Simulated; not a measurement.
A scan (energy against volume; even scaling of the relaxed cell, symmetry kept) gave these values. Calculation: PBEsol (plane waves to 420 eV, PAW, scalar-relativistic).

| Quantity | Value |
|---|---|
| Bulk modulus at fixed cell shape B₀ (third-order Birch-Murnaghan fit) | 370 GPa |
| Pressure derivative B₀′ (fit) | 4.8 |
| Equilibrium volume of the fit | 9.83 Å³/atom |

Task: Of these crystals, all scanned alike, which one is it?
(A) K₂CO₃ (space group C2/c)
(B) MoN (space group P6_3mc)
(C) SiSe₂ (SiS2 type, space group Ibam)
(D) VO₂ (rutile)

Result: B, MoN (space group P6_3mc). The others have, for the bulk modulus at fixed cell shape: K2CO3 37.3 GPa, VO2 246 GPa, SiSe2 13.6 GPa

All were relaxed with their symmetry unable to fall. MoN is run without spin polarisation. Relaxed VO2 ends ferromagnetic. The relaxation of VO2 began in P2_1/c and ended in this group. This is a high-temperature form of VO2. This is one of several known forms of K2CO3; the measured ambient cells at hand have space group No. 14. VO2 is run spin-polarised and with no Hubbard U. Other magnetic orders were not checked, so this need not be the ground state. (This holds for the magnetic or f-shell members.) With the shape held, the modulus is that of even scaling; a crystal free to change shape is softer.

(A scan under strain: stresses follow from slopes of the energy per volume, elastic moduli from its curvatures.)
